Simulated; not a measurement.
Consider the following.

Hf₂Si:
```xyz
6
Lattice="-3.2915 3.2915 2.5968 3.2915 -3.2915 2.5968 3.2915 3.2915 -2.5968" Properties=species:S:1:pos:R:3 pbc="T T T"
Hf     1.0328     2.2586     0.0000
Hf     2.2586     1.0328     2.5968
Hf     4.3243     1.0328     0.0000
Hf    -1.0328     2.2586     2.5968
Si     0.0000     0.0000     1.2984
Si     0.0000     0.0000     3.8952
```

This is the PBE-relaxed structure.

Question: All from DFT-PBE with PAW potentials, unless another level is named. Give the electronic character.

Answer: metallic (no gap).

Question: Predict the density of states at the Fermi level.

Answer: 0.48 states/eV per atom (mean over ±0.08 eV).

Question: Next, the formation energy from the elements (no fitted shifts)?

Answer: -0.74 eV/atom.

Space group I4/mcm. The first step of the workflow began from a Materials Project structure, measured or hypothetical; the Crystallography Open Database copy checked does not list it. Whether it is the stable phase at ambient conditions was not checked. The cell was relaxed with PBE under the symmetry of its start; whether a distortion lowers the energy is not shown. The run is not spin-polarised. The references are the lowest solids computed at this level, not always the standard phases. Scalar-relativistic: spin–orbit coupling is off unless named, which matters more the heavier the elements.

Potentials: the earlier of the program's two PAW sets.
